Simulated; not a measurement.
Input and command of a calculation (plane waves; scalar-relativistic PAW potentials unless the input names others):

```yaml
crystal:
  lattice:
    - [0.0, 3.0243340722, 3.0243340722]
    - [3.0243340722, 0.0, 3.0243340722]
    - [3.0243340722, 3.0243340722, 0.0]
  atoms:
    - { symbol: Fe, position: [0.5, 0.5, 0.5], spin: 2.92 }
    - { symbol: Fe, position: [0.75, 0.75, 0.75], spin: 2.92 }
    - { symbol: Mo, position: [0.0, 0.0, 0.0] }
    - { symbol: Mo, position: [0.25, 0.25, 0.25] }
basis:
  ecutwfc: 30
kpoints:
  mp_grid: { grid: [14, 14, 14] }
hamiltonian:
  xc: r2scan
scf:
  occupations: { method: gaussian, width: 0.1 }
  max_iter: 50
output:
  forces: true
  eigenvalues: true
  stress: true
magnetization:
  spin_polarized: true
```

```bash
dft run input.yaml --threads 1 --pin off --max-ram 2560MiB --backend cpu --events-out ev --progress --plain --runs-dir out
```

Will this input run?

The program refuses it, because of a cutoff far too low (basis.ecutwfc: 500 → 30). With the sound run's settings it is accepted.

Abridged log:
```
Error: inconsistent input (basis.ecutwfc, kpoints): the smallest per-k basis holds n_pw = 15 plane waves (k-point 0, counted from 0 among those solved) but the deck needs at least 33 band(s) per channel, and no run solves more bands than the smallest per-k basis has plane waves; raise basis.ecutwfc until the smallest per-k basis, which caps the automatic band count, holds at least 33 plane waves
```